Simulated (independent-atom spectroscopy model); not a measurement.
## X-ray reflectivity of CdTe / SrTiO₃

Simulated: specular X-ray reflectivity by Parratt recursion with Névot-Croce roughness and Henke factors; no beam divergence or background; θ is the grazing angle of incidence, not 2θ. Photon energy 17479.3 eV; layers from the top.

```
 layer  density (g/cm³)  thickness (nm)  roughness of its top (nm)
  CdTe             4.98            1.63                       0.45
SrTiO₃             5.12       substrate                        0.4
```

(θ (°), log₁₀ R): (0.100, -0.03), (0.150, -0.54), (0.200, -1.54), (0.250, -2.09), (0.300, -2.51), (0.350, -2.86), (0.400, -3.18), (0.450, -3.46), (0.500, -3.72), (0.550, -3.97), (0.600, -4.19), (0.650, -4.39), (0.700, -4.58), (0.750, -4.75), (0.800, -4.91), (0.850, -5.06), (0.900, -5.20), (0.950, -5.34), (1.000, -5.47), (1.050, -5.61), (1.100, -5.76), (1.150, -5.91), (1.200, -6.06), (1.250, -6.23), (1.300, -6.40), (1.350, -6.58), (1.400, -6.77), (1.450, -6.97), (1.500, -7.18), (1.550, -7.40), (1.600, -7.62), (1.650, -7.86), (1.700, -8.11), (1.750, -8.36), (1.800, -8.62), (1.850, -8.86)

The reflectivity stays below one half from 0.15° on. Away from its ends the grid shows no minima deeper than 0.02 in log₁₀ R, and log₁₀ R is -8.9 at 1.85°.
